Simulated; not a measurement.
YOF:
```
YOF
1.0
    1.86881     1.07896     6.19108
   -1.86881     1.07896     6.19108
    0.00000    -2.15792     6.19108
Y O F
2 2 2
Direct
  0.74180   0.74180   0.74180
  0.25820   0.25820   0.25820
  0.62120   0.62120   0.62120
  0.37880   0.37880   0.37880
  0.13042   0.13042   0.13042
  0.86958   0.86958   0.86958
```

Relaxed with LDA. Special points in fractions of this cell's reciprocal vectors: Γ (0.000, 0.000, 0.000); T (0.500, 0.500, 0.500); H2 (0.813, 0.187, 0.500); H0 (0.500, -0.187, 0.187); L (0.500, 0.000, 0.000); S0 (0.343, -0.343, 0.000); S2 (0.657, 0.000, 0.343); F (0.500, 0.000, 0.500).

Q: List the band energies nearest the valence-band maximum at these points for LDA (plane waves, PAW).

A: In eV from the valence-band maximum; about four levels below and three above (degenerate sets whole), none deeper than 8.9 eV; points with the same levels are listed once.

```tsv
k	below	above
Γ	-1.58 -1.58 -1.04 -1.04 -0.18	5.63 6.25 6.25
T	-1.47 -1.47 -1.24 -1.24 -0.59	6.26 6.26 6.31
H2	-1.40 -0.77 -0.70 -0.01	4.97 6.66 6.96
L	-1.38 -0.78 -0.37 -0.37	5.70 6.30 6.82
S0	-1.41 -0.75 -0.70 0.00	4.96 6.76 6.83
F	-1.49 -0.57 -0.49 -0.36	5.46 6.67 6.87
```

Space group R-3m. The workflow started from a Materials Project entry (that database holds measured and hypothetical structures alike); the Crystallography Open Database files this formula in space group No. 166, but the cells were not matched. Whether it is the stable phase at ambient conditions was not checked. Symmetry was held in the LDA relaxation; of distortions, only those at the zone centre were tested. No spin polarisation was allowed. Spin–orbit coupling is left out wherever it is not named.

Potentials: the later of the program's two PAW sets.
